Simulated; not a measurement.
Relaxed LiTaO$_{3}$ (LiNbO3 type, space group R3c):

```
CELL_PARAMETERS angstrom
      2.59549     1.49851     4.63811
     -2.59549     1.49851     4.63811
      0.00000    -2.99701     4.63811
ATOMIC_POSITIONS crystal
  Li 0.70591 0.70591 0.70591
  Li 0.20591 0.20591 0.20591
  Ta 0.98792 0.98792 0.98792
  Ta 0.48792 0.48792 0.48792
  O  0.62570 0.86899 0.26119
  O  0.86899 0.26119 0.62570
  O  0.26119 0.62570 0.86899
  O  0.76119 0.36899 0.12570
  O  0.36899 0.12570 0.76119
  O  0.12570 0.76119 0.36899
```

A phonon eigenvector at Γ is frozen into this cell: atom i moves by Q times the vector below, so Q is the largest atomic displacement, in Å. The cell is held. It is one choice among 2 degenerate patterns.

```csv
atom,x,y,z
Li1,-0.190,-0.081,0.000
Li2,0.190,-0.081,0.000
Ta3,-0.007,-0.036,0.000
Ta4,0.007,-0.036,0.000
O5,0.399,0.646,0.651
O6,-0.463,0.147,-0.303
O7,0.400,-0.350,-0.348
O8,0.463,0.147,-0.303
O9,-0.399,0.646,0.651
O10,-0.400,-0.350,-0.348
```

These are PBE (plane waves to 420 eV, PAW, scalar-relativistic) values and carry that method's errors. k mesh 8×8×8 (Γ-centred), Fermi-Dirac smearing 0.05 eV. The energy includes the smearing's −TS. Left out: 3 of 13 points, with atoms too close for the PAW data. LiTaO3 is run without spin polarisation. LiTaO3 was relaxed with its symmetry unable to fall. Spin-orbit coupling is left out, though Ta is heavy. The PAW data are the program's earlier set. The zero of ΔE is the undisplaced structure.

| Q (Å) | ΔE (meV/cell) |
|---|---|
| -0.280 | 2613 |
| -0.187 | 1122 |
| -0.093 | 278 |
| 0.000 | 0 |
| 0.093 | 302 |

Which DFPT wavenumber at Γ belongs to this mode?
A) 561 cm⁻¹
B) 335 cm⁻¹
C) 238 cm⁻¹
D) 885 cm⁻¹

A, 561 cm⁻¹. The curvature of the scan gives 561 cm⁻¹

(A displaced cell: forces are minus the slopes of the energy, force constants its curvatures, and phonons follow from these.)
